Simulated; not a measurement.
What moves the field gradients of K₂AlPCO₇?

Cell of run 1: a computed structure from the Materials Project (it need not be an observed phase), taken as it stands.

Space group P2_1/m (No. 11); a = 5.4047, b = 6.5192, c = 9.5011 Å, β = 90.17°.

| site | Wyckoff | site symmetry | x | y | z |
| --- | --- | --- | --- | --- | --- |
| K | 4f | 1 | 0.2441 | 0.4714 | 0.7566 |
| Al | 2e | m | 0.7657 | 0.7500 | 0.6424 |
| P | 2e | m | 0.7328 | 0.2500 | 0.5623 |
| C | 2e | m | 0.7291 | 0.7500 | 0.8910 |
| O11 | 2e | m | 0.2958 | 0.2500 | 0.9795 |
| O12 | 2e | m | 0.9400 | 0.7500 | 0.8234 |
| O13 | 2e | m | 0.5449 | 0.7500 | 0.7996 |
| O14 | 4f | 1 | 0.7629 | 0.4443 | 0.6515 |
| O16 | 2e | m | 0.0699 | 0.7500 | 0.5544 |
| O17 | 2e | m | 0.4693 | 0.2500 | 0.4978 |

One atom of each set is listed.

All runs are DFT with the program (plane waves and PAW, scalar-relativistic unless spin–orbit coupling is named, Γ-centred meshes, Fermi–Dirac smearing where given) in this cell.

Run 1: PBE, atoms as given; 420 eV, 4×4×3 k-points, smearing 0.02 eV.
Run 2: r2SCAN, atoms as given; 500 eV, 4×4×3 k-points, smearing 0.02 eV.
Run 3: LDA, atoms as given; 420 eV, 4×4×3 k-points, smearing 0.02 eV.

```
run   C V_zz (η)   O11 V_zz (η)  O12 V_zz (η)  O13 V_zz (η)  O17 V_zz (η)
  1  2.32 (0.47)  -12.58 (0.68)  11.48 (0.37)  11.93 (0.28)  10.85 (0.34)
  2  2.80 (0.45)  -12.91 (0.70)  11.96 (0.37)  12.44 (0.28)  10.92 (0.34)
  3            ?              ?             ?             ?             ?
```

V_zz in 10²¹ V/m²; 5 of the 10 sets of like atoms are followed.

**Question.** Estimate the row of run 3.

**Answer.** C: 2.30 (0.48); O11: -12.31 (0.65); O12: 11.12 (0.39); O13: 11.56 (0.30); O17: 10.52 (0.35). It lies nearest to run 1, from whose tensors on these sites it differs by 0.41 at most (largest principal value of the difference, on O11).

In runs 1, 2, 3 the atoms aren't at the calculated equilibrium (largest force 0.62, 0.42, 0.43 eV/Å).

Timing: 3 timed runs behind this (inputs of 24 atoms) took 61 s to 2.1 min of wall time each, on one thread of Arm Neoverse V2. Launch command: `dft run input.yaml --threads 1 --pin off --max-ram 2560MiB --backend cpu --events-out ev --progress --plain --runs-dir out`. The hosts were shared with other jobs. The program was a development build.
